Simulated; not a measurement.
Input file for the unnamed code:

Unnamed-code input:
```yaml
crystal:
  lattice:
    - [3.2452390682, 0.0, 0.0]
    - [-1.6226195341, 2.8104594745, 0.0]
    - [0.0, 0.0, 5.157588454]
  atoms:
    - { symbol: Zr, position: [0.3333333333, 0.6666666667, 0.75] }
    - { symbol: Zr, position: [0.6666666667, 0.3333333333, 0.25] }
kpoints:
  mp_grid: { grid: [14, 14, 8] }
hamiltonian:
  xc: r2scan
  pseudopotentials: { kind: paw }
scf:
  occupations: { method: gaussian, width: 0.1 }
relax:
  f_tol: 0.01
  max_steps: 60
  cell: { stress_tol: 0.008 }
output: { eigenvalues: true }
```

Output (shortened):

```
Relaxation: its limit of steps is 60 (relax.max_steps)
Pseudopotentials: kind: paw
Pseudopotential: Zr, paw, valence charge 12
Functional definition: r2SCAN
Crystal: 2 atoms, lattice volume = 47.040 Å³
Basis set: ecut = 500 eV, 1177 PW (Γ), exchange–correlation on 96×96×160 points (64 copies of the dense FFT grid, shifted against one another)
Bands: 16, of which v1, the nominal top of the filled ones, is band 12 counted from 1 (11 counted from 0)
Symmetry: 24 space group operations
Space group: P63/mmc (ITA 194), of the structure as read, at distance tolerance 3.6e-5 Å
k-points: 120 of 1568
PAW frozen core: Zr, regenerated for the run's functional
Initial wavefunctions: pseudopotential atomic-orbital guess
Eigensolver: davidson
Functional: x = r2scan, c = r2scan; τ floored in thin density (d = 2e-4 eV/Å³)
all-band conjugate gradients solve this SCF's bands
SCF 1 converged in 6 iterations: F = -8390.049956 eV  dr2 = 8.55e-8
relax step   1: F+E_penalty+E_count = -8390.04995608 eV  Δ(F+E_penalty+E_count) = +0.000e0 eV  max|allowed force component| = 4.084e-17 eV/Å  Δτ_max = 0.0000 Å  P = -0.028 GPa  Ω = 47.040 Å³  (6 SCF iters, dr2 threshold 1.00e-7 eV, accepted)
density extrapolation: transplant  |δρ|_rms = 2.636e-2 e/Å³  SAD shift = 1.120e-3 e/Å³
Crystal: 2 atoms, lattice volume = 47.011 Å³
Initial density: handed on by an earlier stage of this run
Initial wavefunctions: those handed on with the density
SCF 2 converged in 4 iterations: F = -8390.049996 eV  dr2 = 1.11e-8
relax step   2: F+E_penalty+E_count = -8390.04999620 eV  Δ(F+E_penalty+E_count) = -4.012e-5 eV  max|allowed force component| = 1.295e-16 eV/Å  Δτ_max = 0.0000 Å  P = +0.035 GPa  Ω = 47.011 Å³  energy of the carried Pulay correction = +1.757e-5 eV  (4 SCF …
density extrapolation: transplant  |δρ|_rms = 2.638e-2 e/Å³  SAD shift = 3.512e-4 e/Å³
Crystal: 2 atoms, lattice volume = 47.034 Å³
SCF 3 converged in 4 iterations: F = -8390.049986 eV  dr2 = 3.81e-11
relax step   3: F+E_penalty+E_count = -8390.04998563 eV  Δ(F+E_penalty+E_count) = +1.057e-5 eV  max|allowed force component| = 8.132e-17 eV/Å  Δτ_max = 0.0000 Å  P = -0.011 GPa  Ω = 47.034 Å³  energy of the carried Pulay correction = +5.058e-6 eV  (4 SCF …
density extrapolation: transplant  |δρ|_rms = 2.637e-2 e/Å³  SAD shift = 9.290e-5 e/Å³
Crystal: 2 atoms, lattice volume = 47.028 Å³
SCF 4 converged in 4 iterations: F = -8390.049989 eV  dr2 = 5.88e-12
relax step   4: F+E_penalty+E_count = -8390.04998885 eV  Δ(F+E_penalty+E_count) = -3.217e-6 eV  max|allowed force component| = 3.506e-17 eV/Å  Δτ_max = 0.0000 Å  P = +0.000 GPa  Ω = 47.028 Å³  energy of the carried Pulay correction = +8.052e-6 eV  (4 SCF …
Crystal: 2 atoms, lattice volume = 47.028 Å³
Initial wavefunctions: pseudopotential atomic-orbital guess (no wavefunctions were taken with the density)
SCF 5 converged in 4 iterations: F = -8390.049981 eV  dr2 = 2.81e-13
relax step   5: F+E_penalty+E_count = -8390.04998128 eV  Δ(F+E_penalty+E_count) = +7.562e-6 eV  max|allowed force component| = 4.199e-17 eV/Å  Δτ_max = 0.0000 Å  P =  0.000 GPa  Ω = 47.028 Å³  stress off target by 6.14e-4 GPa  SCF on the basis re-selected at …
SCF converged after 4 iterations
Stability not checked: this state was not tested for a lower state beside it, because too few of the mixer's solves of this state at the end of the SCF gave a …
Free energy (F): -8390.049981 eV
Harris-Foulkes:  -8390.049981 eV  (|F-HF|=3.64e-12)
Internal energy: -8390.042726 eV  (E = F + TS)
E sigma→0 (E₀):  -8390.046353 eV
Entropy (-TS):   -0.007256 eV (-3.628 meV/atom)
Fermi energy:    13.910255 eV
--- Per-component energies (eV) ---
  E_band       = -216.839343
  E_kinetic    = 663.009173
  E_local      = -1258.455306  (includes V_loc(G=0)·N_el)
  E_nonlocal   = 159.865404
  E_hartree    = 388.205203
  E_xc         = -310.186997
  E_vxc        = -420.387435  (∫ρ·V_xc dr)
  E_paw        = -5942.021115  (= ΣΔE_a)
  E_vpaw       = -162.064987  (= ΣTr[D̂ρ^β])
  E_aug_tail   = 0.000018  (compensation charges beyond the density's cutoff)
  E_vtau       = 24.783383  (kinetic-family band-sum trace: ∫τ·v_τ [+ j·A + Jᵃ·Aᵃ] dr)
  E_ewald      = -2090.129623
  E_core_change = -0.329483  (= ΣΔE_core)
  E_smearing   = -0.007256  (= −TS)
  E_closure    =  0.000000  (closes the sum)
  Σ components = -8390.049981   (vs F -8390.049981, Δ=0.00e0)
--- Forces (eV/Å), atoms counted from 1 ---
  atom   1  Zr     0.00000000     0.00000000     0.00000000
  atom   2  Zr     0.00000000     0.00000000     0.00000000
  max |Σ_I F_I| component: 1.85e-17 eV/Å
--- Stress (GPa, compression-positive) ---
        0.000263       0.000000       0.000000
        0.000000       0.000263       0.000000
        0.000000       0.000000      -0.000614
  P = ⅓ Tr σ =  0.0000 GPa ( 0.000 kbar)
  The stress holds the Pulay correction. Without it, at fixed plane waves, as pw.x and ABINIT print it: P = -0.0890 GPa
  The stress includes an estimate of the error left by incomplete SCF convergence (largest component  0.0000 GPa …
--- Band table (eV; the first three rows and the last of 120) ---
  k-point 0: bands = ["-36.6821", "-36.5194", "-14.5298", "-13.6361", "-13.6361", "-13.4959", "-13.4926", "-13.4926", "7.9098", "10.7216", "14.8566", "14.8566", "14.9251", "15.0533", "15.6010", "15.6010"]
  k-point 1: bands = ["-36.6760", "-36.5257", "-14.4929", "-13.6307", "-13.6307", "-13.5381", "-13.4981", "-13.4981", "8.0464", "10.7098", "14.6879", "14.7869", "14.7869", "14.9387", "15.4953", "15.4953"]
  k-point 2: bands = ["-36.6586", "-36.5436", "-14.3870", "-13.6568", "-13.6153", "-13.6153", "-13.5138", "-13.5138", "8.4383", "10.6141", "14.2008", "14.6332", "14.6855", "14.6855", "15.2466", "15.2466"]
  k-point 119: bands = ["-36.5044", "-36.5044", "-14.3002", "-14.3002", "-14.0240", "-14.0240", "-13.6555", "-13.6555", "12.1699", "12.1699", "12.8049", "12.8049", "13.7387", "13.7387", "16.1398", "16.1398"]
  band table: 16 of 16 bands, residual norms ≤ 1.0e-3 eV
--- Relaxed structure (4 steps of the walk, 4 accepted, 1 SCFs on fresh bases) ---
  F+E_penalty+E_count = -8390.04998128 eV   max|allowed force component| = 4.199e-17 eV/Å   (the final SCF, on the basis selected at the relaxed cell)
to start a new deck from the relaxed geometry:
  cell:  # Å, volume = 47.0282 Å³
    - [3.2466284806398678, 0.0, 0.0]
    - [-1.6233142403199339, 2.8116627408842, 0.0]
    - [0.0, 0.0, 5.151839931697306]
  atoms:
    - { symbol: Zr, position: [0.3333333333333333, 0.6666666666666666, 0.75] }
    - { symbol: Zr, position: [0.6666666666666666, 0.3333333333333333, 0.25] }
```

Cost: about 60 core-seconds (a rough figure) on shared cores.

Space group P6_3/mmc (hcp (Mg type)). Symmetry was held in the r²SCAN relaxation. No spin polarisation was allowed. Scalar-relativistic: spin–orbit coupling is off unless named, which matters more the heavier the elements.

Potentials: the later of the program's two PAW sets.

The unnamed code is a plane-wave DFT program.
